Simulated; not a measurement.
Starting cell, KNbO₃ (cubic perovskite):

```
KNbO3
1.0
    8.05279     0.00000     0.00000
    4.02640     4.02640     0.00000
    0.00000     0.00000     4.02640
K Nb O
2 2 6
Cartesian
  0.00000   0.00000   0.00000
  4.02640   0.00000   0.00000
 10.06599   2.01320   2.01320
  6.03959   2.01320   2.01320
  8.05279   2.01320   2.01320
  4.02640   2.01320   2.01320
 10.06599   2.01320   0.00000
  6.03959   2.01320   0.00000
  2.01320   0.00000   2.01320
  6.03959   0.00000   2.01320
```

The atoms are displaced by Q × the pattern below (from a DFPT mode at M = (0.5, 0.5, 0.0), largest move 1; Q in Å), at fixed cell. It is one choice among 2 degenerate patterns. (q is in reciprocal vectors of the primitive cell; the cell shown is doubled to hold the pattern.)

| atom | x | y | z |
|---|---|---|---|
| K1 | 0.000 | -1.000 | 0.000 |
| K2 | 0.000 | 1.000 | 0.000 |
| Nb3 | -0.224 | 0.000 | 0.000 |
| Nb4 | 0.224 | 0.000 | 0.000 |
| O7 | -0.250 | 0.000 | 0.000 |
| O8 | 0.250 | 0.000 | 0.000 |

Atoms not listed stay in place.

Method: PBE (plane waves to 420 eV, PAW, scalar-relativistic). k mesh 8×8×8 (Γ-centred), Fermi-Dirac smearing 0.05 eV. Energies are smeared free energies. KNbO3 is run without spin polarisation. KNbO3 was relaxed with its symmetry unable to fall. This is a high-temperature form of KNbO3. ΔE is measured from the undisplaced structure.

| Q (Å) | ΔE (meV/cell) |
|---|---|
| -0.2800 | withheld |
| -0.2333 | 210 |
| -0.1867 | 133 |
| -0.1400 | 74 |
| -0.0933 | 33 |
| -0.0467 | 8 |
| 0.0000 | 0 |
| 0.0467 | 8 |
| 0.0933 | 33 |
| 0.1400 | 74 |
| 0.1867 | 133 |
| 0.2333 | 210 |
| 0.2800 | withheld |

Question: Fit an even polynomial form (powers 2, 4) to the given rows and predict ΔE at Q = -0.2800.

Answer: Least squares on the 11 given rows: ΔE = (3740)·Q² + (2170)·Q⁴, in meV/cell with Q in Å; root-mean-square residual 0.2 meV/cell. At -0.2800 the fit gives 307 meV/cell; the calculation gives 305 meV/cell, so the extrapolation is off by 2 (+0.7 %). The quadratic term alone would give 293 meV/cell.

(For displaced atoms, the force is minus the slope of the energy, and its curvature is a force constant, which sets phonon frequencies.)
